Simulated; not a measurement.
Zn2SnO4 (spinel). The slice is one period of a {100} plane (indices of the conventional cell) through atoms, with edges u (6.11 Å) and v (6.11 Å, at 90° to u); positions are given as fractions (u, v). Atoms: Zn at (0.24, 0.25), 0.1 Å off the plane; Zn at (0.24, 0.75), 0.1 Å off the plane; O at (0.47, 0.00); O at (0.00, 0.00); O at (0.00, 0.50), 0.1 Å off the plane; O at (0.47, 0.50), 0.1 Å off the plane. The nearest other atoms (Sn) lie about 1 Å off the plane.

These are PBEsol (plane waves to 420 eV, PAW, scalar-relativistic) values and carry that method's errors. k mesh 6×6×6. These are valence fields of a PAW run, semicore shells included where kept as valence: close to a nucleus they are smooth pseudo fields. The cell is hypothetical: Sn fills the tetrahedral sites and Zn the octahedral ones, whereas real Zn2SnO4 is an inverse spinel, with Zn on the tetrahedral sites and Zn and Sn sharing the octahedral ones. Zn2SnO4 was relaxed with its symmetry unable to fall.

| v \ u | 0.00 | 0.10 | 0.20 | 0.30 | 0.40 | 0.50 | 0.60 | 0.70 | 0.80 | 0.90 |
|---|---|---|---|---|---|---|---|---|---|---|
| 0.90 | 0.066 | 0.009 | 0.001 | 0.000 | 0.025 | 0.059 | 0.009 | 0.001 | 0.002 | 0.018 |
| 0.80 | 0.003 | 0.001 | 0.006 | 0.010 | 0.001 | 0.003 | 0.001 | 0.000 | 0.000 | 0.002 |
| 0.70 | 0.003 | 0.001 | 0.006 | 0.009 | 0.000 | 0.003 | 0.001 | 0.000 | 0.000 | 0.002 |
| 0.60 | 0.062 | 0.010 | 0.001 | 0.000 | 0.026 | 0.053 | 0.008 | 0.001 | 0.002 | 0.016 |
| 0.50 | 0.019 | 0.037 | 0.002 | 0.004 | 0.066 | 0.005 | 0.010 | 0.001 | 0.002 | 0.017 |
| 0.40 | 0.062 | 0.010 | 0.001 | 0.000 | 0.026 | 0.053 | 0.008 | 0.001 | 0.002 | 0.016 |
| 0.30 | 0.003 | 0.001 | 0.006 | 0.009 | 0.000 | 0.003 | 0.001 | 0.000 | 0.000 | 0.002 |
| 0.20 | 0.003 | 0.001 | 0.006 | 0.010 | 0.001 | 0.003 | 0.001 | 0.000 | 0.000 | 0.002 |
| 0.10 | 0.066 | 0.009 | 0.001 | 0.000 | 0.025 | 0.059 | 0.009 | 0.001 | 0.002 | 0.018 |
| 0.00 | 0.000 | 0.027 | 0.001 | 0.003 | 0.042 | 0.018 | 0.015 | 0.001 | 0.003 | 0.030 |

Values: density of the highest valence band (whole band, smooth part) in e/Å³. 

Problem. Around which element is the density of the highest valence band (whole band, smooth part) largest on this plane?

Solution. O. Mean over a disc round each atom, of radius 0.45 times the shortest bond: O 0.042, Zn 0.004 e/Å³.
